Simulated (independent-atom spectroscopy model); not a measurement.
Calculated: specular X-ray reflectivity by Parratt recursion with Névot-Croce roughness and Henke factors; no beam divergence or background; θ is the grazing angle of incidence, not 2θ. Photon energy 8047.8 eV (λ = 1.5406 Å).

Question: A film of Pd lies on InP (density 4.81 g/cm³, roughness 0.32 nm). What thickness, density and surface roughness give this curve?

(θ (°), log₁₀ R): (0.100, -0.02), (0.150, -0.03), (0.200, -0.04), (0.250, -0.06), (0.300, -0.10), (0.350, -0.19), (0.400, -0.31), (0.450, -0.48), (0.500, -0.71), (0.550, -1.03), (0.600, -1.44), (0.650, -2.01), (0.700, -2.80), (0.750, -2.93), (0.800, -2.55), (0.850, -2.40), (0.900, -2.38), (0.950, -2.45), (1.000, -2.60), (1.050, -2.83), (1.100, -3.16), (1.150, -3.65), (1.200, -4.54), (1.250, -4.81), (1.300, -4.07), (1.350, -3.79), (1.400, -3.68), (1.450, -3.67), (1.500, -3.74), (1.550, -3.86), (1.600, -4.05), (1.650, -4.29), (1.700, -4.55), (1.750, -4.76), (1.800, -4.80), (1.850, -4.74), (1.900, -4.67), (1.950, -4.64), (2.000, -4.66), (2.050, -4.71), (2.100, -4.79), (2.150, -4.90), (2.200, -5.01), (2.250, -5.12), (2.300, -5.20), (2.350, -5.26), (2.400, -5.30), (2.450, -5.33), (2.500, -5.36), (2.550, -5.40)

Answer: The curve was made with thickness 7.67 nm, density 10.29 g/cm³ and roughness 0.84 nm. In a fit the fringe spacing fixes the thickness, the fringe contrast, and the critical angle where the film's is the higher one, the density, and the decay at high angle the roughness. Three successive clear minima on this grid, from 0.75° to 1.8°, give λ/(2Δsin θ) ≈ 8.4 nm without a refraction correction.
